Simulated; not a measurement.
ZrSiS:
```cif
data_S2Si2Zr2
_chemical_formula_sum 'Zr2 Si2 S2'
_space_group_name_H-M_alt 'P4/nmm :1'
_space_group_IT_number 129
_space_group_name_Hall 'P 4ab 2ab -1ab'
_cell_length_a 3.55296
_cell_length_b 3.55296
_cell_length_c 8.13920
_cell_angle_alpha 90.000
_cell_angle_beta 90.000
_cell_angle_gamma 90.000
loop_
_space_group_symop_operation_xyz
  'x, y, z'
  '-y+1/2, x+1/2, z'
  '-x, -y, z'
  'y+1/2, -x+1/2, z'
  'x+1/2, -y+1/2, -z'
  '-y, -x, -z'
  '-x+1/2, y+1/2, -z'
  'y, x, -z'
  '-x+1/2, -y+1/2, -z'
  'y, -x, -z'
  'x+1/2, y+1/2, -z'
  '-y, x, -z'
  '-x, y, z'
  'y+1/2, x+1/2, z'
  'x, -y, z'
  '-y+1/2, -x+1/2, z'
loop_
_atom_site_label
_atom_site_type_symbol
_atom_site_symmetry_multiplicity
_atom_site_Wyckoff_symbol
_atom_site_fract_x
_atom_site_fract_y
_atom_site_fract_z
_atom_site_occupancy
Zr1 Zr 2 c 0.50000 0.00000 0.26919 1
Si1 Si 2 a 0.00000 0.00000 0.00000 1
S1 S 2 c 0.00000 0.50000 0.37809 1
```

Relaxed with PBE.

Task: Which orbitals make up the states near the Fermi level in PBE in a plane-wave PAW code?

Result: Within 0.5 eV of the Fermi level: Zr 4d 64 %, Si 3p 16 %, S 3p 10 %, outside the projected shells 6 %. Projections are on Löwdin-orthogonalised atomic valence shells; empty p or d shells of many metals are not among them.

Task: Tabulate the density of states.

Result: States/eV per cell of 6 atoms, in 0.25 eV bins, energy from the Fermi level.

| E (eV) | total | Zr 4d | S 3p | Si 3p |
|---|---|---|---|---|
| -7.85 | 0.68 | 0.09 | 0.02 | 0.22 |
| -7.60 | 0.73 | 0.11 | 0.02 | 0.22 |
| -7.35 | 0.88 | 0.14 | 0.02 | 0.22 |
| -7.10 | 0.67 | 0.11 | 0.03 | 0.19 |
| -6.85 | 0.52 | 0.09 | 0.03 | 0.17 |
| -6.60 | 0.82 | 0.14 | 0.24 | 0.20 |
| -6.35 | 2.69 | 0.47 | 1.42 | 0.35 |
| -6.10 | 6.13 | 1.09 | 3.87 | 0.47 |
| -5.85 | 3.49 | 0.60 | 2.01 | 0.42 |
| -5.60 | 2.08 | 0.34 | 1.04 | 0.38 |
| -5.35 | 2.39 | 0.39 | 1.22 | 0.45 |
| -5.10 | 1.92 | 0.31 | 0.82 | 0.48 |
| -4.85 | 2.74 | 0.46 | 1.26 | 0.63 |
| -4.60 | 3.54 | 0.69 | 1.85 | 0.58 |
| -4.35 | 4.46 | 1.10 | 2.55 | 0.42 |
| -4.10 | 5.30 | 1.21 | 3.23 | 0.51 |
| -3.85 | 6.50 | 1.29 | 4.09 | 0.77 |
| -3.60 | 6.28 | 1.29 | 3.60 | 1.04 |
| -3.35 | 4.00 | 0.97 | 1.86 | 0.94 |
| -3.10 | 2.63 | 0.67 | 1.06 | 0.72 |
| -2.85 | 2.17 | 0.56 | 0.70 | 0.75 |
| -2.60 | 2.37 | 0.66 | 0.61 | 0.93 |
| -2.35 | 3.54 | 1.19 | 0.67 | 1.46 |
| -2.10 | 5.53 | 1.99 | 0.91 | 2.36 |
| -1.85 | 3.98 | 1.53 | 0.75 | 1.50 |
| -1.60 | 3.27 | 1.40 | 0.65 | 1.06 |
| -1.35 | 2.54 | 0.97 | 0.64 | 0.78 |
| -1.10 | 0.98 | 0.38 | 0.18 | 0.34 |
| -0.85 | 0.85 | 0.40 | 0.10 | 0.28 |
| -0.60 | 0.90 | 0.47 | 0.09 | 0.26 |
| -0.35 | 1.21 | 0.70 | 0.12 | 0.28 |
| -0.10 | 0.68 | 0.39 | 0.08 | 0.14 |
| 0.15 | 0.93 | 0.65 | 0.09 | 0.11 |
| 0.40 | 1.96 | 1.33 | 0.18 | 0.23 |
| 0.65 | 1.94 | 1.38 | 0.20 | 0.16 |
| 0.90 | 3.07 | 2.10 | 0.32 | 0.27 |
| 1.15 | 4.21 | 2.85 | 0.35 | 0.34 |
| 1.40 | 3.73 | 2.50 | 0.29 | 0.31 |
| 1.65 | 3.82 | 2.48 | 0.27 | 0.40 |
| 1.90 | 5.86 | 3.74 | 0.41 | 0.73 |
| 2.15 | 6.47 | 4.15 | 0.44 | 0.71 |
| 2.40 | 7.15 | 4.62 | 0.48 | 0.74 |
| 2.65 | 5.62 | 3.61 | 0.39 | 0.38 |
| 2.90 | 3.98 | 2.58 | 0.42 | 0.24 |
| 3.15 | 4.34 | 3.03 | 0.49 | 0.24 |
| 3.40 | 4.76 | 2.95 | 0.72 | 0.38 |
| 3.65 | 4.62 | 2.70 | 0.70 | 0.55 |
| 3.90 | 5.41 | 2.77 | 0.85 | 0.87 |

The first step of the workflow began from a Materials Project structure, measured or hypothetical; the Crystallography Open Database files this formula in space group No. 129, but the cells were not matched. Its standing as an ambient phase is unchecked. The PBE relaxation kept the symmetry of its start; whether a distortion lowers the energy is not shown. No spin polarisation was allowed. Scalar-relativistic: spin–orbit coupling is off unless named, which matters more the heavier the elements.

Potentials: the later of the program's two PAW sets.
